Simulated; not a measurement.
An input:

Input:
```yaml
crystal:
  lattice:
    - [3.5363343564, 0.0, 0.0]
    - [0.0, 3.5363343564, 0.0]
    - [0.0, 0.0, 3.5363343564]
  atoms:
    - { symbol: Li, position: [0.0, 0.0, 0.0] }
    - { symbol: Pb, position: [0.5, 0.5, 0.5] }
kpoints:
  mp_grid: { grid: [12, 12, 12] }
hamiltonian:
  xc: r2scan
  pseudopotentials: { kind: paw }
scf:
  occupations: { method: gaussian, width: 0.1 }
relax:
  f_tol: 0.01
  max_steps: 60
  cell: { stress_tol: 0.008 }
output: { eigenvalues: true }
```

### Question
How many symmetry operations and irreducible k-points will the run report?

### Answer
48 operations, 84 of 1728 k-points.

### Question
With a cutoff of 500 eV, how many plane waves at Γ?

### Answer
1141.

It took roughly 9 core-seconds on shared server cores.

Space group Pm-3m (CsCl type). The first step of the workflow began from a Materials Project structure, measured or hypothetical; the Crystallography Open Database files this formula in space group No. 221, but the cells were not matched. Its standing as an ambient phase is unchecked. The r²SCAN relaxation kept the symmetry of its start; its stability against distortions is not shown here. Scalar-relativistic: spin–orbit coupling is off unless named, which matters more the heavier the elements.

Potentials: the later of the program's two PAW sets.

The program is a plane-wave DFT code.
